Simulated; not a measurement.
A starting guess for Cu:

```yaml
crystal:
  lattice:
    - [0.00000, 1.80500, 1.80500]
    - [1.80500, 0.00000, 1.80500]
    - [1.80500, 1.80500, 0.00000]
  atoms:
    - { symbol: Cu, position: [0.00000, 0.00000, 0.00000] }
```

**Question.** What pressure does DFT-PBE with PAW potentials find here?

**Answer.** 2.4 GPa.

**Question.** Cell and atoms are relaxed under the start's symmetry. What changes?

**Answer.** The volume grows by 1.6 % and the energy changes by -1 meV/atom; space group Fm-3m. Structure at the end of this first relaxation, on a 16×16×16 k-mesh:
```yaml
crystal:
  lattice:
    - [0.00000, 1.81466, 1.81466]
    - [1.81466, 0.00000, 1.81466]
    - [1.81466, 1.81466, 0.00000]
  atoms:
    - { symbol: Cu, position: [0.00000, 0.00000, 0.00000] }
```

Symmetry was held in the PBE relaxation. The run is not spin-polarised.

Potentials: the earlier of the program's two PAW sets.
